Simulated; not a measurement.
Given:

InRu$_{3}$N:
```
InRu3N
1.0
    4.03663     0.00000     0.00000
    0.00000     4.03663     0.00000
    0.00000     0.00000     4.03663
In Ru N
1 3 1
Direct
  0.00000   0.00000   0.00000
  0.00000   0.50000   0.50000
  0.50000   0.00000   0.50000
  0.50000   0.50000   0.00000
  0.50000   0.50000   0.50000
```

This is the PBEsol-relaxed structure.

Question: All from plane-wave PAW PBEsol, unless another level is named. Estimate the bulk modulus (Birch–Murnaghan fit).

Answer: 267 GPa.

Question: Predict the highest zone-centre frequency.

Answer: 286 cm⁻¹.

Space group Pm-3m (anti-perovskite). The start of the workflow was typed in or built on a structure type; neither database checked (COD, Materials Project) lists it. Its standing as an ambient phase is unchecked. Symmetry was held in the PBEsol relaxation; whether a distortion lowers the energy is not shown. The workflow began spin-polarised and lost its moments. As this level gives no gap, phonon frequencies hold no LO–TO term and depend on the k-mesh and smearing (Fermi–Dirac, 0.1 eV here).

Potentials: the earlier of the program's two PAW sets. The files were generated under PBE; for other functionals the program regenerates the frozen cores, and for LDA and PBEsol the local potential too.
